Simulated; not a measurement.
FeCo (CsCl type)

```xyz
2
Lattice="2.8450 0.0000 0.0000 0.0000 2.8450 0.0000 0.0000 0.0000 2.8450" Properties=species:S:1:pos:R:3 pbc="T T T"
Fe     0.0000     0.0000     0.0000
Co     1.4225     1.4225     1.4225
```

In each cell atom 2 (Co, nearest neighbour Fe at 2.464 Å; its periodic images, 2.8 Å or more away, move with it) moves by s·(-0.577, -0.577, -0.577) (towards the nearest neighbour), the rest being held.

Level of theory: PBE (plane waves to 420 eV, PAW, scalar-relativistic). k mesh 13×13×13 (Γ-centred), Fermi-Dirac smearing 0.05 eV. Energies are smeared free energies. Stress and pressure are positive under compression. With partly filled bands, energies and forces of such displacements shift with the k mesh and the smearing. F∥ is the force on the atom along that direction. FeCo was relaxed with its symmetry unable to fall. Relaxed FeCo ends ferromagnetic. The PAW data are the program's earlier set. The magnetic order is the one the run started from; other orders were not tried. The zero of ΔE is the undisplaced structure.

```tsv
s (Å)	ΔE (meV/cell)	moment (μB/cell)	F∥ (eV/Å)	P (GPa)
-0.490	1035	4.22	5.448	19.4
-0.392	593	4.29	3.654	11.2
-0.294	304	4.36	2.307	5.6
-0.196	127	4.44	1.364	2.3
-0.098	30	4.51	0.634	0.6
0.000	0	4.53	0.000	0.0
0.098	30	4.51	-0.634	0.6
0.196	127	4.44	-1.364	2.3
0.294	304	4.36	-2.307	5.6
0.392	593	4.29	-3.654	11.2
0.490	1035	4.22	-5.448	19.4
```

Read from the data:

| Property | Result |
|---|---|
| Energy at s = 0.490 Å | 1035 meV/cell |
| Force along the line at s = -0.490 Å | 5.45 eV/Å |
| Symmetry of the curve | even: the same for both signs |
| Shape of the curve | a single well with its minimum at or next to zero displacement |
| Force constant k = d²E/ds² at s = 0 (finite differences) | 6.30 eV/Å² |
| Harmonic estimate at the end of the scan | ½ks² = 757 meV/cell against the computed 1035 meV/cell, so the well is stiffer than harmonic there |
| Zone-centre optical wavenumber from k | 244 cm⁻¹ |

(For displaced atoms, the force is minus the slope of the energy, and its curvature is a force constant, which sets phonon frequencies.)
